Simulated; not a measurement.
Formation energy of NiAs-type RaTe

Computed with an electronic-structure code (plane waves, PAW, 600 eV cutoff): PBE, scalar-relativistic, no spin polarisation, Γ-centred 6×6×4 mesh, 0.05 eV Gaussian smearing; PAW files: the program's generated set soft_2.

This is a trial structure: the heavier alkaline earths' oxides and chalcogenides take the rock-salt structure.

It takes space group P6_3/mmc (No. 194, hexagonal). Conventional cell: a = 5.034 Å, b = 5.034 Å, c = 8.822 Å, α = 90.00°, β = 90.00°, γ = 120.00°. Ra (site symmetry -3m) has 6 Te at 3.65 Å as nearest neighbours. Te (site symmetry -6m2) is surrounded by 6 Ra at 3.65 Å. (Shells end 15 % past the nearest neighbour.)

The elements were computed in their standard states with the same datasets, cutoff and functional (metals past bismuth relaxed, though not below 94.5 % of their measured volumes, the rest of the way estimated from pressure and bulk modulus). Absolute energies hang on the potentials; compare differences alone.

Energy of the relaxed cell (4 atoms, smearing extrapolated to zero): -44682.793 eV. Elements, in eV/atom: Ra -15358.192, Te -6979.959.

Problem. What is the formation energy?

Solution. [-44682.793 − (2 × -15358.192 + 2 × -6979.959)] / 4 = -1.62 eV/atom, or -157 kJ per mole of atoms.

The value is for 0 K, without zero-point energy. A negative value shows stability against the elements alone, not against other compounds or structures.

Bader charges against formal ones: Ra +1.38 (+2), Te −1.38 (−2). The cations give up 69 % of the formal charge; Bader charges stay under formal ones because the anions' density reaches into the cations' basins.

Formal charges Ra²⁺, Te²⁻ balance and leave closed shells on every ion, so a band insulator is expected, and the gap is 1.99 eV.

Kohn–Sham gaps of semilocal functionals lie under measured ones, often by a third or more. Spin–orbit coupling, which matters for such heavy elements, is left out.

Wall time of the runs with 4 atoms in the input, where recorded: PBE fixed-volume relaxation (7 runs), 55 to 87 s each; PBE single point, 3 min. They ran on 2 threads (processor not recorded). Each time covers all that its run computed. The program was a development build.
